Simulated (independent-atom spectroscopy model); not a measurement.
# X-ray reflectivity of InSb / Si

Calculated: specular X-ray reflectivity by Parratt recursion with Névot-Croce roughness and Henke factors; no beam divergence or background; θ is the grazing angle of incidence, not 2θ. Photon energy 8047.8 eV; layers from the top.

| layer | density (g/cm³) | thickness (nm) | roughness of its top (nm) |
| --- | --- | --- | --- |
| InSb | 5.46 | 25.8 | 0.89 |
| Si | 2.33 | substrate | 0.38 |

(θ (°), log₁₀ R): (0.090, -0.03), (0.130, -0.04), (0.170, -0.06), (0.210, -0.09), (0.250, -0.13), (0.290, -0.22), (0.330, -0.61), (0.370, -1.19), (0.410, -1.19), (0.450, -1.90), (0.490, -1.95), (0.530, -1.81), (0.570, -2.27), (0.610, -2.93), (0.650, -2.41), (0.690, -2.45), (0.730, -3.09), (0.770, -3.45), (0.810, -2.89), (0.850, -2.97), (0.890, -3.71), (0.930, -4.01), (0.970, -3.35), (1.010, -3.41), (1.050, -4.13), (1.090, -4.65), (1.130, -3.80), (1.170, -3.80), (1.210, -4.42), (1.250, -5.33), (1.290, -4.24), (1.330, -4.16), (1.370, -4.63), (1.410, -5.60), (1.450, -4.66), (1.490, -4.51), (1.530, -4.83), (1.570, -5.53), (1.610, -5.05), (1.650, -4.84), (1.690, -5.04), (1.730, -5.52), (1.770, -5.38), (1.810, -5.16), (1.850, -5.27), (1.890, -5.60), (1.930, -5.64), (1.970, -5.47), (2.010, -5.51), (2.050, -5.73), (2.090, -5.83), (2.130, -5.74), (2.170, -5.75), (2.210, -5.89), (2.250, -6.01), (2.290, -5.99), (2.330, -5.99), (2.370, -6.09), (2.410, -6.19), (2.450, -6.22)

The reflectivity stays below one half from 0.33° on. Away from its ends the grid shows 12 minima deeper than 0.02 in log₁₀ R, and log₁₀ R is -6.2 at 2.45°.
